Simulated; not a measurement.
Input file of a DFT run on CmC with the program:

```yaml
crystal:
  lattice:
    - [4.1237888024, 0.0, 0.0]
    - [0.0, 4.1237888024, 0.0]
    - [0.0, 0.0, 6.3211393607]
  atoms:
    - { symbol: Cm, position: [0.5, 0.0, 0.1654460342], spin: 6.48 }
    - { symbol: Cm, position: [0.0, 0.5, 0.8345539658], spin: 6.48 }
    - { symbol: C, position: [0.0, 0.0, 0.0] }
    - { symbol: C, position: [0.5, 0.5, 0.0] }
basis:
  ecutwfc: 420
  ecutrho_ratio: 4
kpoints:
  mp_grid: { grid: [4, 4, 4] }
hamiltonian:
  xc: pbe
scf:
  occupations: { method: gaussian, width: 0.05 }
output:
  forces: true
  stress: true
  eigenvalues: true
  populations: true
magnetization:
  spin_polarized: true
relax:
  f_tol: 0.01
  max_steps: 40
  cell: { stress_tol: 0.1, fix: [volume] }
```

Launched as:
```sh
dft run input.yaml --threads 2 --pin off --max-ram 3072MiB --backend cpu --events-out ev --progress --plain --runs-dir out
```

This is a trial structure made by placing the elements on a prototype's sites, so it needn't be the stable form.

Question: Predict the main results.

Answer: Energy lowered by 0.4 meV/atom, pressure -1.4 GPa, gap on the mesh zero (metallic), site spin moments Cm 5.88; C -0.35 μB (PBE, scalar-relativistic).

Question: About how long does the run take on 2 threads of Arm Neoverse V2 (shared host), and how much memory does it need?

Answer: About 19 s, with a peak of 0.45 GiB.

Output, machine lines left out:

```
Pseudopotentials: kind: paw
Pseudopotential: Cm, paw, valence charge 18, recommended cutoff 420 eV (normal), Cm.paw
Pseudopotential: C, paw, valence charge 4, recommended cutoff 420 eV (normal), C.paw
Crystal: 4 atoms, lattice volume = 107.495 Å³
Basis set: ecut = 420 eV, 2117 PW (Γ), exchange–correlation on 60×60×90 points (8 copies of the dense FFT grid, shifted against one another)
Bands: 35, of which v1, the nominal top of the filled ones, is band 22 counted from 1 (21 counted from 0)
Symmetry: 16 space group operations
Space group: P4/nmm (ITA 129), of the structure as read, at distance tolerance 4.8e-5 Å
Magnetic group: BNS 129.411 (UNI 1071), of the structure as read, at distance tolerance 4.8e-5 Å
k-points: 18 of 64
Initial density: superposition of atomic densities (chi_scale 0.1, normalization cell, long waves kept (reshape's long-wave potential 0.12 eV rms))
Starting moments: Σ|m| = 12.96 μB on 2 of 4 sites
Initial wavefunctions: pseudopotential atomic-orbital guess
Functional: x = pbe(κ = 0.804, μ = 0.21951), c = pbe(β = 0.06672)
```

SCF trace (energy estimate counted from the last row; the run made several SCF loops, for ionic steps, more bands or searches for a lower state, numbered loop.iteration):
| iteration | ΔE (eV) | density residual (eV) | M (μB) |
| --- | --- | --- | --- |
| 1.1 | -3.922 | 1.64e1 | 12.190 |
| 1.2 | -1.391 | 5.86e0 | 12.251 |
| 1.3 | -0.189 | 7.76e-1 | 12.466 |
| 1.4 | -0.040 | 2.82e-1 | 12.491 |
| 1.5 | 0.017 | 4.37e-2 | 12.479 |
| 1.6 | 0.011 | 2.17e-2 | 12.477 |
| 1.7 | 3.3e-03 | 4.77e-3 | 12.476 |
| 1.8 | 1.8e-03 | 5.42e-4 | 12.479 |
| 1.9 | 1.8e-03 | 3.77e-5 | 12.479 |
| 1.10 | 1.7e-03 | 1.67e-5 | 12.479 |
| 1.11 | 1.7e-03 | 2.75e-6 | 12.479 |
| 1.12 | 1.7e-03 | 2.57e-7 | 12.479 |
| 1.13 | 1.7e-03 | 5.45e-8 | 12.479 |
| … | … | … | … |
| 4.2 | 0.000 | 1.40e-9 | 12.475 |
| 4.3 | 0.000 | 1.70e-10 | 12.475 |
| 4.4 | 0.000 | 1.55e-11 | 12.475 |
| 4.5 | 0.000 | 1.72e-11 | 12.475 |

```
SCF converged after 5 iterations
Magnetization: 12.4745 μB (28.2373 up, 15.7627 down)
Absolute magnetization: 13.9988 μB (∫|ρ↑−ρ↓|, with the PAW one-centre terms)
Per-site moments (μB) at R_I (Å): [(5.88024, 0.95552), (5.88024, 0.95552), (-0.34921, 0.95552), (-0.34921, 0.95552)]
Free energy (F): -32888.392050 eV
E sigma→0 (E₀):  -32888.391571 eV
Entropy (-TS):   -0.000958 eV (-0.240 meV/atom)
Fermi energy:    8.336679 eV
--- Per-component energies (eV) ---
  E_band       = -130.529084
  E_kinetic    = 896.035708
  E_local      = -5841.800428  (includes V_loc(G=0)·N_el)
  E_nonlocal   = 1600.417839
  E_hartree    = 2336.051000
  E_xc         = -451.627303
  E_vxc        = -507.838999  (∫ρ·V_xc dr)
  E_paw        = -27997.625383  (= ΣΔE_a)
  E_vpaw       = -949.445471  (= ΣTr[D̂ρ^β])
  E_aug_tail   = 0.000012  (compensation charges beyond the density's cutoff)
  E_ewald      = -3429.842537
  E_smearing   = -0.000958  (= −TS)
--- Forces (eV/Å), atoms counted from 1 ---
  atom   1  Cm     0.00000000     0.00000000    -0.00120541
  atom   2  Cm     0.00000000     0.00000000     0.00120541
  atom   3  C      0.00000000     0.00000000     0.00000000
  atom   4  C      0.00000000     0.00000000     0.00000000
--- Stress (GPa, compression-positive) ---
       -1.352978       0.000000       0.000000
        0.000000      -1.352978       0.000000
        0.000000       0.000000      -1.361341
  P = ⅓ Tr σ = -1.3558 GPa (-13.558 kbar)
--- Relaxed structure (3 steps of the walk, 2 accepted, 1 SCFs on fresh bases) ---
  F+E_penalty+E_count = -32888.39204981 eV   max|allowed force component| = 1.205e-3 eV/Å   (the final SCF, on the basis selected at the relaxed cell)
  cell:  # Å, volume = 107.4950 Å³
    - [4.12185, 0.0, 0.0]
    - [0.0, 4.12185, 0.0]
    - [0.0, 0.0, 6.32708]
  atoms:
    - { symbol: Cm, position: [0.5, 0.00000, 0.16714] }
    - { symbol: Cm, position: [0.00000, 0.5, 0.83286] }
    - { symbol: C, position: [0.0, 0.00000, 0.0] }
    - { symbol: C, position: [0.5, 0.5, 0.0] }
--- Löwdin populations: 4 sites ---
  site symbol       q [e]    m [muB]
     0     Cm     17.6718     6.6928
     1     Cm     17.6718     6.6928
     2      C      4.2889    -0.4615
     3      C      4.2889    -0.4615
```

Without a U the 5f levels of Cm lie too near the Fermi level, so their share of the states there, and what hangs on it, is overstated. No spin–orbit coupling, a notable omission for heavy elements. Site moments are of spin, integrated over atomic spheres. No antiparallel order was tried. The k-mesh is coarse, so small energy differences aren't converged.

The state of the open shells isn't shown to be the lowest.
